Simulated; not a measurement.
Data:

NiAu:
```yaml
crystal:
  lattice:
    - [2.83914, 0.00000, 0.00000]
    - [0.00000, 2.83914, 0.00000]
    - [0.00000, 0.00000, 6.80972]
  atoms:
    - { symbol: Au, position: [0.00000, 0.50000, 0.34492] }
    - { symbol: Au, position: [0.50000, 0.00000, 0.65508] }
    - { symbol: Ni, position: [0.00000, 0.50000, 0.90698] }
    - { symbol: Ni, position: [0.50000, 0.00000, 0.09302] }
```
The run is spin-polarised; directions of the spins, atom by atom: 0 0 ↑ ↑.

This is the PBEsol-relaxed structure.

Task: All from PBEsol (plane waves, PAW), unless another level is named. Estimate the formation energy from the elements (no fitted shifts).

Result: 0.078 eV/atom.

Task: What about the density of states at the Fermi level?

Result: 1.1 states/eV per atom (mean over ±0.08 eV).

Space group P4/nmm. The start of the workflow was typed in or built on a structure type; neither database checked (COD, Materials Project) lists it. Its standing as an ambient phase is unchecked. The cell keeps a stress of up to 0.3 GPa. The cell was relaxed with PBEsol under the symmetry of its start; its stability against distortions is not shown here. The final state is ferromagnetic, the only order run, not a proven ground state. The references are the lowest solids computed at this level, not always the standard phases. Scalar-relativistic: spin–orbit coupling is off unless named, which matters more the heavier the elements.

Potentials: the earlier of the program's two PAW sets. The files were generated under PBE; for other functionals the program regenerates the frozen cores, and for LDA and PBEsol the local potential too.
